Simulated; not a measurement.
KMgH$_{3}$:
```xyz
5
Lattice="3.9764 0.0000 0.0000 0.0000 3.9764 0.0000 0.0000 0.0000 3.9764" Properties=species:S:1:pos:R:3 pbc="T T T"
K      0.0000     0.0000     0.0000
Mg     1.9882     1.9882     1.9882
H      1.9882     0.0000     1.9882
H      0.0000     1.9882     1.9882
H      1.9882     1.9882     0.0000
```

Relaxed with PBEsol.

**Question.** Give the optical modes at the zone centre with their infrared activity from DFPT, DFT-PBEsol with PAW potentials.

**Answer.** Transverse frequencies, without the LO–TO term; a row sums one degenerate level.

```
ω (cm⁻¹)  degeneracy  IR ((D/Å)²/amu)     activity  symmetry
--------  ----------  ---------------  -----------  --------
188                3             0.55           IR       T1u
584                3           147.21           IR       T1u
632                3             0.00  IR-inactive       T2u
1208               3            54.88           IR       T1u
```

**Question.** How high does the top mode go among those that the LO–TO term moves?

**Answer.** 1307 cm⁻¹ for q along x.

Space group Pm-3m (cubic perovskite). The workflow started from a Materials Project entry (that database holds measured and hypothetical structures alike); the Crystallography Open Database files this formula in space group No. 221, but the cells were not matched. Whether it is the stable phase at ambient conditions was not checked. Symmetry was held in the PBEsol relaxation; phonons on a q-mesh show no instability.

Potentials: the later of the program's two PAW sets.
